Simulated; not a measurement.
How far is this BC from the hull?

All numbers below come from DFT PBE, scalar-relativistic, plane waves, PAW. All cells share a 420 eV cutoff and Γ-centred k meshes spaced at most about 0.3 Å⁻¹ (about 0.25 or finer for metals, 2π included). No spin polarisation.

Formation energies are uncorrected and refer to the elements' standard structures at the same level.

All energies are static (0 K, no zero-point motion). In BC p-6m2 an odd number of electrons in the primitive cell allows no gap without spin; a larger cell or a magnetic state could open one. The reference form of C is held partly by dispersion forces, which this level lacks.

The competitors are the elements and 3 reference phases of this chemical system (from databases or known types: B13C2, B4C, B6C), relaxed at the same level; other known phases may be missing.

The candidate was reached from: BC type. This is a two-dimensional sheet: the third axis spans vacuum and isn't periodic.

```xyz
2
Lattice="2.6817 0.0000 0.0000 -1.3409 2.3224 0.0000 0.0000 0.0000 23.8000" Properties=species:S:1:pos:R:3 pbc="T T F"
B     1.3409    0.7741    7.0000
C     0.0000    0.0000    7.0000
```

**Question.** Is it stable, and against what?

**Answer.** Not stable. Its formation energy is 0.598 eV/atom. The lowest competing mixture at this composition is this:

```csv
phase,space group,source,share of atoms,ΔE_f (eV/atom)
C,-,element,0.3750,-0.0002
B4C,Cm (No. 8),Materials Project,0.6250,-0.100
```

The lowest database cell of C (-0.0002) lies slightly below the reference, hence the non-zero entry.

The mixture lies at -0.063 eV/atom, and the candidate lies 0.66 eV/atom above it. The rivals are bulk phases, so the margin includes the cost of making a free sheet.
